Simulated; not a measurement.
A run. Input:

Input:
```yaml
crystal:
  lattice:
    - [-1.9995567862, 2.8084540658, 4.2000891578]
    - [1.9995567862, -2.8084540658, 4.2000891578]
    - [1.9995567862, 2.8084540658, -4.2000891578]
  atoms:
    - { symbol: Lu, position: [0.710605679, 0.210605679, 0.5] }
    - { symbol: Lu, position: [0.289394321, 0.789394321, 0.5] }
    - { symbol: Al, position: [0.0, 0.0, 0.0] }
    - { symbol: Si, position: [0.2888709129, 0.5, 0.7888709129] }
    - { symbol: Si, position: [0.7111290871, 0.5, 0.2111290871] }
kpoints:
  mp_grid: { grid: [13, 13, 13] }
hamiltonian:
  xc: r2scan
  pseudopotentials: { kind: paw }
scf:
  occupations: { method: gaussian, width: 0.05 }
relax:
  f_tol: 0.01
  max_steps: 60
  cell: { stress_tol: 0.015 }
output: { eigenvalues: true }
```

Output (shortened):

```
Pseudopotential: Lu, paw, valence charge 25
Pseudopotential: Al, paw, valence charge 3
Pseudopotential: Si, paw, valence charge 4
Functional definition: r2SCAN
Crystal: 5 atoms, lattice volume = 94.345 Å³
Basis set: ecut = 500 eV, 2399 PW (Γ), exchange–correlation on 160×160×160 points (64 copies of the dense FFT grid, shifted against one another)
Bands: 37, of which v1, the nominal top of the filled ones, is band 31 counted from 1 (30 counted from 0)
Symmetry: 8 space group operations
Space group: Immm (ITA 71), of the structure as read, at distance tolerance 4.6e-5 Å
k-points: 343 of 2197
SCF iter   1: F=—  HF=-31309.614995 eV  |F-HF|=—  |Δ(HF+E_count)|=         —  Δρ=8.61e-3  dr2=6.03e-2  dr2_τ=5.85e-2  ethr=1.77e-3  ⟨swp⟩=7.1  Hψ=54050  notcnv=0
preconditioner: auto → Kerker (q_TF=auto, 2.537 Å⁻¹)
SCF iter   2: F=—  HF=-31309.672855 eV  |F-HF|=—  |Δ(HF+E_count)|=   5.79e-2  Δρ=6.14e-3  dr2=1.71e-2  dr2_τ=5.78e-3  ethr=9.88e-5  ⟨swp⟩=3.0  Hψ=29091  notcnv=0  defer=613
SCF iter   3: F=—  HF=-31309.648406 eV  |F-HF|=—  |Δ(HF+E_count)|=   2.44e-2  Δρ=3.17e-3  dr2=4.81e-3  dr2_τ=2.27e-4  ethr=2.81e-5  ⟨swp⟩=2.0  Hψ=27512  notcnv=0  defer=615
SCF iter   4: F=—  HF=-31309.649574 eV  |F-HF|=—  |Δ(HF+E_count)|=   1.17e-3  Δρ=5.75e-4  dr2=2.80e-4  dr2_τ=3.46e-5  ethr=7.88e-6  ⟨swp⟩=2.0  Hψ=22551  notcnv=0  defer=615
SCF iter   5: F=—  HF=-31309.649549 eV  |F-HF|=—  |Δ(HF+E_count)|=   2.45e-5  Δρ=1.48e-4  dr2=2.51e-5  dr2_τ=1.53e-6  ethr=4.60e-7  ⟨swp⟩=2.0  Hψ=21791  notcnv=0  defer=615
SCF iter   6: F=—  HF=-31309.649552 eV  |F-HF|=—  |Δ(HF+E_count)|=   2.20e-6  Δρ=5.15e-5  dr2=2.11e-6  dr2_τ=1.61e-7  ethr=4.12e-8  ⟨swp⟩=2.0  Hψ=22552  notcnv=0  defer=615
SCF iter   7: F=—  HF=-31309.649552 eV  |F-HF|=—  |Δ(HF+E_count)|=   2.27e-8  Δρ=1.07e-5  dr2=1.42e-7  dr2_τ=8.64e-9  ethr=3.47e-9  ⟨swp⟩=2.0  Hψ=22544  notcnv=0  defer=615
SCF iter   8: F=-31309.649552 eV  HF=-31309.649552 eV  |F-HF|=1.75e-9  |Δ(HF+E_count)|=   7.02e-8  Δρ=4.67e-6  dr2=2.79e-8  dr2_τ=8.10e-10  ethr=1.64e-10  ⟨swp⟩=9.7  Hψ=57980  notcnv=0
SCF 1 converged in 8 iterations: F = -31309.649552 eV  dr2 = 2.79e-8
relax step   1: F+E_penalty+E_count = -31309.64955169 eV  Δ(F+E_penalty+E_count) = +0.000e0 eV  max|allowed force component| = 1.279e-2 eV/Å  Δτ_max = 0.0000 Å  P = -0.025 GPa  Ω = 94.345 Å³  (8 SCF iters, dr2 threshold 1.00e-7 eV, accepted)
Crystal: 5 atoms, lattice volume = 94.305 Å³
Basis set: ecut = 500 eV, 2383 PW (Γ), exchange–correlation on 160×160×160 points (64 copies of the dense FFT grid, shifted against one another)
iter 1 solved again at ethr=8.78e-8 eV; its pass at ethr=3.10e-3 eV (dr2=5.36e-5 eV) is discarded
SCF iter   1: F=—  HF=-31309.648849 eV  |F-HF|=—  |Δ(HF+E_count)|=         —  Δρ=2.73e-4  dr2=4.96e-5  dr2_τ=1.36e-3  ethr=8.78e-8  ⟨swp⟩=3.0  Hψ=64147  notcnv=0
preconditioner: auto → Kerker (q_TF=auto, 2.537 Å⁻¹)
SCF iter   2: F=—  HF=-31309.649642 eV  |F-HF|=—  |Δ(HF+E_count)|=   7.93e-4  Δρ=1.41e-4  dr2=1.60e-5  dr2_τ=7.61e-7  ethr=8.14e-8  ⟨swp⟩=2.0  Hψ=23173  notcnv=0
SCF iter   3: F=—  HF=-31309.649642 eV  |F-HF|=—  |Δ(HF+E_count)|=   2.23e-7  Δρ=4.22e-5  dr2=2.47e-6  dr2_τ=1.03e-7  ethr=2.62e-8  ⟨swp⟩=2.0  Hψ=19723  notcnv=0
SCF iter   4: F=—  HF=-31309.649642 eV  |F-HF|=—  |Δ(HF+E_count)|=   1.90e-7  Δρ=3.18e-5  dr2=6.78e-7  dr2_τ=8.69e-8  ethr=4.05e-9  ⟨swp⟩=2.0  Hψ=23170  notcnv=0
SCF iter   5: F=—  HF=-31309.649642 eV  |F-HF|=—  |Δ(HF+E_count)|=   6.25e-7  Δρ=1.50e-5  dr2=1.02e-7  dr2_τ=2.10e-8  ethr=1.11e-9  ⟨swp⟩=2.0  Hψ=23144  notcnv=0
SCF iter   6: F=-31309.649642 eV  HF=-31309.649642 eV  |F-HF|=3.27e-10  |Δ(HF+E_count)|=   6.06e-8  Δρ=4.27e-6  dr2=1.77e-8  dr2_τ=1.19e-9  ethr=4.09e-11  ⟨swp⟩=6.8  Hψ=63707  notcnv=0
SCF 2 converged in 6 iterations: F = -31309.649642 eV  dr2 = 1.77e-8
relax step   2: F+E_penalty+E_count = -31309.64964159 eV  Δ(F+E_penalty+E_count) = -8.990e-5 eV  max|allowed force component| = 6.641e-3 eV/Å  Δτ_max = 0.0028 Å  P = +0.055 GPa  Ω = 94.305 Å³  energy of the carried Pulay correction = +6.615e-6 eV  (6 SCF …
Crystal: 5 atoms, lattice volume = 94.349 Å³
iter 1 solved again at ethr=2.51e-8 eV; its pass at ethr=3.10e-3 eV (dr2=1.53e-5 eV) is discarded
SCF iter   1: F=—  HF=-31309.649540 eV  |F-HF|=—  |Δ(HF+E_count)|=         —  Δρ=9.92e-5  dr2=1.35e-5  dr2_τ=1.96e-4  ethr=2.51e-8  ⟨swp⟩=2.0  Hψ=62991  notcnv=0
preconditioner: auto → Kerker (q_TF=auto, 2.537 Å⁻¹)
SCF iter   2: F=—  HF=-31309.649652 eV  |F-HF|=—  |Δ(HF+E_count)|=   1.12e-4  Δρ=5.22e-5  dr2=4.71e-6  dr2_τ=8.00e-8  ethr=2.22e-8  ⟨swp⟩=2.0  Hψ=23159  notcnv=0
SCF iter   3: F=—  HF=-31309.649651 eV  |F-HF|=—  |Δ(HF+E_count)|=   7.97e-7  Δρ=1.96e-5  dr2=6.04e-7  dr2_τ=5.50e-8  ethr=7.72e-9  ⟨swp⟩=2.0  Hψ=20589  notcnv=0
SCF iter   4: F=—  HF=-31309.649651 eV  |F-HF|=—  |Δ(HF+E_count)|=   3.05e-7  Δρ=1.12e-5  dr2=1.35e-7  dr2_τ=1.13e-8  ethr=9.91e-10  ⟨swp⟩=2.0  Hψ=23167  notcnv=0
SCF iter   5: F=—  HF=-31309.649651 eV  |F-HF|=—  |Δ(HF+E_count)|=   5.63e-8  Δρ=6.99e-6  dr2=3.74e-8  dr2_τ=4.44e-9  ethr=2.21e-10  ⟨swp⟩=2.1  Hψ=20697  notcnv=0
SCF iter   6: F=-31309.649651 eV  HF=-31309.649651 eV  |F-HF|=6.84e-10  |Δ(HF+E_count)|=   9.28e-9  Δρ=1.41e-6  dr2=3.79e-9  dr2_τ=2.22e-10  ethr=2.52e-11  ⟨swp⟩=5.4  Hψ=49680  notcnv=0
SCF 3 converged in 6 iterations: F = -31309.649651 eV  dr2 = 3.79e-9
relax step   3: F+E_penalty+E_count = -31309.64965070 eV  Δ(F+E_penalty+E_count) = -9.104e-6 eV  max|allowed force component| = 8.335e-3 eV/Å  Δτ_max = 0.0011 Å  P = +0.008 GPa  Ω = 94.349 Å³  energy of the carried Pulay correction = -6.685e-7 eV  (6 SCF …
Crystal: 5 atoms, lattice volume = 94.349 Å³
iter 1 solved again at ethr=8.05e-8 eV; its pass at ethr=3.10e-3 eV (dr2=4.91e-5 eV) is discarded
SCF iter   1: F=—  HF=-31309.649650 eV  |F-HF|=—  |Δ(HF+E_count)|=         —  Δρ=3.05e-6  dr2=4.52e-9  dr2_τ=4.79e-9  ethr=8.05e-8  ⟨swp⟩=3.2  Hψ=89391  notcnv=0
preconditioner: auto → Kerker (q_TF=auto, 2.537 Å⁻¹)
SCF iter   2: F=—  HF=-31309.649650 eV  |F-HF|=—  |Δ(HF+E_count)|=   3.85e-7  Δρ=1.68e-6  dr2=2.41e-9  dr2_τ=2.17e-10  ethr=7.41e-12  ⟨swp⟩=3.0  Hψ=31267  notcnv=0
SCF iter   3: F=—  HF=-31309.649650 eV  |F-HF|=—  |Δ(HF+E_count)|=   2.30e-9  Δρ=8.25e-7  dr2=7.87e-10  dr2_τ=5.75e-11  ethr=3.95e-12  ⟨swp⟩=2.0  Hψ=22470  notcnv=0
SCF iter   4: F=—  HF=-31309.649650 eV  |F-HF|=—  |Δ(HF+E_count)|=  6.95e-10  Δρ=5.10e-7  dr2=1.61e-10  dr2_τ=2.01e-11  ethr=1.29e-12  ⟨swp⟩=2.0  Hψ=23146  notcnv=0
SCF iter   5: F=—  HF=-31309.649650 eV  |F-HF|=—  |Δ(HF+E_count)|=  9.46e-11  Δρ=2.20e-7  dr2=1.93e-11  dr2_τ=4.48e-12  ethr=1.00e-12  ⟨swp⟩=1.2  Hψ=12762  notcnv=0
SCF iter   6: F=-31309.649650 eV  HF=-31309.649650 eV  |F-HF|=3.64e-12  |Δ(HF+E_count)|=  4.73e-11  Δρ=6.67e-8  dr2=2.65e-12  dr2_τ=1.52e-13  ethr=1.00e-12  ⟨swp⟩=5.0  Hψ=67751  notcnv=0
SCF 4 converged in 6 iterations: F = -31309.649650 eV  dr2 = 2.65e-12
relax step   4: F+E_penalty+E_count = -31309.64965041 eV  Δ(F+E_penalty+E_count) = +2.861e-7 eV  max|allowed force component| = 8.343e-3 eV/Å  Δτ_max = 0.0000 Å  P = +0.008 GPa  Ω = 94.349 Å³  stress off target by 1.34e-2 GPa  SCF on the basis re-selected at …
basis re-selected at this cell: Δ(F+E_penalty+E_count) = +2.861e-7 eV, ΔP = +0.000 GPa vs the last step
the relaxation is at rest under the 8 symmetry operations that the run kept from its start: a minimum is not shown …
SCF converged after 6 iterations
Free energy (F): -31309.649650 eV
Harris-Foulkes:  -31309.649650 eV  (|F-HF|=3.64e-12)
Internal energy: -31309.646762 eV  (E = F + TS)
E sigma→0 (E₀):  -31309.648206 eV
Entropy (-TS):   -0.002889 eV (-0.578 meV/atom)
Fermi energy:    12.840080 eV
--- Per-component energies (eV) ---
  E_band       = 28.130260
  E_kinetic    = 951.164372
  E_local      = -14888.141278  (includes V_loc(G=0)·N_el)
  E_nonlocal   = 1195.590181
  E_hartree    = 6367.768484
  E_xc         = -573.315400
  E_vxc        = -721.359292  (∫ρ·V_xc dr)
  E_paw        = -16278.224973  (= ΣΔE_a)
  E_vpaw       = 718.268886  (= ΣTr[D̂ρ^β])
  E_aug_tail   = 0.000036  (compensation charges beyond the density's cutoff)
  E_vtau       = 37.070275  (kinetic-family band-sum trace: ∫τ·v_τ [+ j·A + Jᵃ·Aᵃ] dr)
  E_ewald      = -8085.630254
  E_core_change = 1.142072  (= ΣΔE_core)
  E_smearing   = -0.002889  (= −TS)
  E_closure    =  0.000000  (closes the sum)
  Σ components = -31309.649650   (vs F -31309.649650, Δ=0.00e0)
  [band-id]    e_kinetic+e_local+e_nonlocal+2·e_hartree+e_vxc+e_vpaw+e_augmentation_tail+e_vtau = 28.130147   (vs E_band 28.130260, Δ=-1.13e-4)
--- Forces (eV/Å), atoms counted from 1 ---
  atom   1  Lu     0.00000000     0.00000000     0.00493613
  atom   2  Lu     0.00000000     0.00000000    -0.00493613
  atom   3  Al     0.00000000     0.00000000     0.00000000
  atom   4  Si     0.00000000    -0.00834283     0.00000000
  atom   5  Si     0.00000000     0.00834283     0.00000000
  max |Σ_I F_I| component: 8.67e-19 eV/Å
--- Stress (GPa, compression-positive) ---
        0.007301       0.000000       0.000000
        0.000000       0.013363       0.000000
        0.000000       0.000000       0.004831
  P = ⅓ Tr σ = 0.0085 GPa (0.085 kbar)
--- Band table (eV; the first three rows and the last of 343) ---
  k-point 0: bands = ["-44.4677", "-44.4466", "-14.6635", "-14.6044", "-14.5484", "-14.5212", "-14.4459", "-14.3901", "1.3343", "5.8055", "7.1631", "8.3004", "8.3017", "8.3092", "8.3138", "8.3175", "8.3202", "8.3260", "8.3353", "8.3366", "8.3395", "8.3481", …
  k-point 1: bands = ["-44.4672", "-44.4470", "-14.6562", "-14.6060", "-14.5507", "-14.5170", "-14.4546", "-14.3969", "1.4223", "5.6380", "7.3583", "8.3011", "8.3033", "8.3066", "8.3121", "8.3148", "8.3215", "8.3263", "8.3337", "8.3390", "8.3393", "8.3485", …
  k-point 2: bands = ["-44.4656", "-44.4481", "-14.6406", "-14.6103", "-14.5515", "-14.5060", "-14.4853", "-14.4089", "1.6801", "5.3168", "7.6761", "8.3003", "8.3032", "8.3055", "8.3073", "8.3121", "8.3220", "8.3268", "8.3317", "8.3354", "8.3418", "8.3512", …
  k-point 342: bands = ["-44.4633", "-44.4508", "-14.6780", "-14.6624", "-14.5668", "-14.4817", "-14.4356", "-14.3807", "2.5012", "6.2052", "6.2084", "6.8522", "8.2535", "8.2847", "8.2900", "8.3097", "8.3135", "8.3170", "8.3290", "8.3358", "8.3379", "8.3450", …
--- Relaxed structure (3 steps of the walk, 3 accepted, 1 SCFs on fresh bases) ---
  F+E_penalty+E_count = -31309.64965041 eV   max|allowed force component| = 8.343e-3 eV/Å   (the final SCF, on the basis selected at the relaxed cell)
  cell:  # Å, volume = 94.3492 Å³
    - [-1.9971891647862934, 2.813006624301861, 4.198443783838711]
    - [1.9971891647862934, -2.813006624301861, 4.198443783838711]
    - [1.9971891647862934, 2.813006624301861, -4.198443783838711]
  atoms:
    - { symbol: Lu, position: [0.7108113430803128, 0.21081134308031269, 0.5000000000000001] }
    - { symbol: Lu, position: [0.28918865691968737, 0.7891886569196873, 0.5] }
    - { symbol: Al, position: [0.0, 0.0, 0.0] }
    - { symbol: Si, position: [0.2892281816699861, 0.49999999999999994, 0.789228181669986] }
    - { symbol: Si, position: [0.710771818330014, 0.5000000000000001, 0.2107718183300139] }
```

Cost: about 6 core-minutes (a rough figure) on shared cores.

The workflow started from a Materials Project entry (that database holds measured and hypothetical structures alike); the Crystallography Open Database files this formula in space group No. 71, but the cells were not matched. Whether it is the stable phase at ambient conditions was not checked. The cell was relaxed with r²SCAN under the symmetry of its start; its stability against distortions is not shown here. Spin–orbit coupling is left out wherever it is not named.

Potentials: the later of the program's two PAW sets.

The program is a plane-wave DFT code.
